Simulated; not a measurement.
Question: NiGe in space group Pnma (No. 62; Ni on 4c, Ge on 4c) is relaxed with PBEsol in a plane-wave PAW code. What lattice parameters of the conventional cell result?

Answer: a = 5.284 Å, b = 3.468 Å, c = 5.721 Å.

Question: Give the free coordinates with the occupied sites.

Answer: In one choice of origin and axes:

```json
[
 {"atom": "Ni", "site": "4c", "symmetry": ".m.", "x": "0.0073", "y": "0.2500", "z": "0.8107"},
 {"atom": "Ge", "site": "4c", "symmetry": ".m.", "x": "0.1887", "y": "0.2500", "z": "0.4098"}
]
```

Question: Is it a metal or does it have a gap at this level?

Answer: No gap at this level.

Symmetry was held in the PBEsol relaxation. The run is not spin-polarised. Spin–orbit coupling is left out wherever it is not named.

Potentials: the earlier of the program's two PAW sets. The files were generated under PBE; for other functionals the program regenerates the frozen cores, and for LDA and PBEsol the local potential too.
